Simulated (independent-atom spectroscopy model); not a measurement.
# X-ray reflectivity of HfN / SiC

Simulated: specular X-ray reflectivity by Parratt recursion with Névot-Croce roughness and Henke factors; no beam divergence or background; θ is the grazing angle of incidence, not 2θ. Photon energy 8047.8 eV; layers from the top.

```tsv
layer	density (g/cm³)	thickness (nm)	roughness of its top (nm)
HfN	11.75	1.8	0.53
SiC	3.21	substrate	0.4
```

```
θ (°)  log₁₀ R
  0.1    -0.02
 0.15    -0.03
  0.2    -0.04
 0.25    -0.08
  0.3    -0.65
 0.35    -0.92
  0.4    -1.12
 0.45    -1.27
  0.5    -1.41
 0.55    -1.53
  0.6    -1.64
 0.65    -1.75
  0.7    -1.84
 0.75    -1.94
  0.8    -2.04
 0.85    -2.13
  0.9    -2.22
 0.95    -2.31
    1    -2.40
 1.05    -2.49
  1.1    -2.58
 1.15    -2.67
  1.2    -2.76
 1.25    -2.86
  1.3    -2.95
 1.35    -3.05
  1.4    -3.15
 1.45    -3.25
  1.5    -3.36
 1.55    -3.46
  1.6    -3.57
 1.65    -3.69
  1.7    -3.80
 1.75    -3.93
  1.8    -4.05
 1.85    -4.18
  1.9    -4.32
 1.95    -4.47
    2    -4.62
 2.05    -4.78
  2.1    -4.95
 2.15    -5.14
  2.2    -5.34
 2.25    -5.56
  2.3    -5.80
 2.35    -6.06
  2.4    -6.33
 2.45    -6.56
  2.5    -6.65
 2.55    -6.59
  2.6    -6.49
 2.65    -6.39
  2.7    -6.31
 2.75    -6.25
  2.8    -6.22
 2.85    -6.19
  2.9    -6.19
 2.95    -6.19
    3    -6.20
 3.05    -6.23
```

The reflectivity stays below one half from 0.3° on. Away from its ends the grid shows 1 minimum deeper than 0.02 in log₁₀ R, and log₁₀ R is -6.2 at 3.05°.
